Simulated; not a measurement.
The end point of a relaxation of Cs. Level of theory: PBE (plane waves to 420 eV, PAW, scalar-relativistic).

```
CELL_PARAMETERS angstrom
      0.00000     3.87677     3.87677
      3.87677     0.00000     3.87677
      3.87677     3.87677     0.00000
ATOMIC_POSITIONS crystal
  Cs 0.00000 0.00000 0.00000
```

Q: Find the space group and the Wyckoff positions (tolerance 0.01 Å).

A: Space group Fm-3m (No. 225); a = 7.754 Å, b = 7.754 Å, c = 7.754 Å, α = 90.00°, β = 90.00°, γ = 90.00°

```
atom  site  symmetry       x       y       z
----  ----  --------  ------  ------  ------
Cs      4a      m-3m  0.0000  0.0000  0.0000
```

This is the fcc (Cu type).

Q: Give the shortest distances between elements (the closest pairs, up to four, under 3.6 Å).

A: .

```yaml
volume_per_atom: 116.53 Å³
```

No spin polarisation in the result.

The run could not lose the symmetry of its start.

The relaxed structure has the type that Cs is known to take under pressure; here it was relaxed at zero pressure, from a generated start.
